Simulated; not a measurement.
GaP (zinc blende, F-43m) under volume change, the unnamed program at the r²SCAN level (PAW), scaled uniformly.

| V (Å³/atom) | E − E(relaxed) (meV/atom) | P (GPa) | gap on the k-mesh (eV) |
|---|---|---|---|
| 18.428 | 53.2 | 10.16 | 1.66 |
| 19.035 | 22.3 | 6.22 | 1.73 |
| 19.643 | 5.3 | 2.86 | 1.80 |
| 20.250 | 0.0 | 0.00 | 1.85 |
| 20.858 | 4.7 | -2.43 | 1.90 |
| 21.465 | 18.0 | -4.50 | 1.85 |
| 22.073 | 38.4 | -6.24 | 1.61 |

### Question
What does a third-order Birch–Murnaghan fit give for V₀, B₀ and B′?

### Answer
V₀ = 20.25 Å³/atom, B₀ = 87.6 GPa, B′ = 4.4.

The cell was relaxed with r²SCAN under the symmetry of its start; phonons on a q-mesh show no instability. Spin–orbit coupling is left out wherever it is not named.

Potentials: the later of the program's two PAW sets.
